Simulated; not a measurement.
LiTiSe2 in space group P-3m1 (No. 164; Li on 1b, Ti on 1a, Se on 2d), PBE (plane waves, PAW), all energies at zero smearing, with the estimated change up to a 700 eV cutoff added, with one set of potentials and settings (totals compare only within such a set). Cell of 4 atoms (1 Li, 1 Ti, 2 Se): -13647.451 eV.

```tsv
element	reference phase	E (eV/atom)
Li	Fm-3m, 1 atoms in the cell	-204.6902
Ti	P6/mmm, 3 atoms in the cell	-2499.6739
Se	P3_121, 3 atoms in the cell	-5469.0798
```

Formation energy per atom, worked out: (-13647.451 − 1×(-204.6902) − 1×(-2499.6739) − 2×(-5469.0798))/4 = -1.232 eV/atom (-119 kJ per mol of atoms), at 0 K, without zero-point energy or fitted corrections.

The workflow started from a Materials Project entry (that database holds measured and hypothetical structures alike); the Crystallography Open Database copy checked does not list it. With Li and Ti taken as one species the cell has the higher symmetry P6_3/mmc, so it may be an ordered model of a mixed-site phase. Whether it is the stable phase at ambient conditions was not checked. The PBE relaxation kept the symmetry of its start; its stability against distortions is not shown here. Magnetic state: ferromagnetic, chosen from 4 collinear starts compared on coarse meshes (ties went to the first, and starts can fall back to one state), not a proven ground state. No Hubbard U is applied. The references are the lowest solids computed at this level, not always the standard phases.

Potentials: the later of the program's two PAW sets.
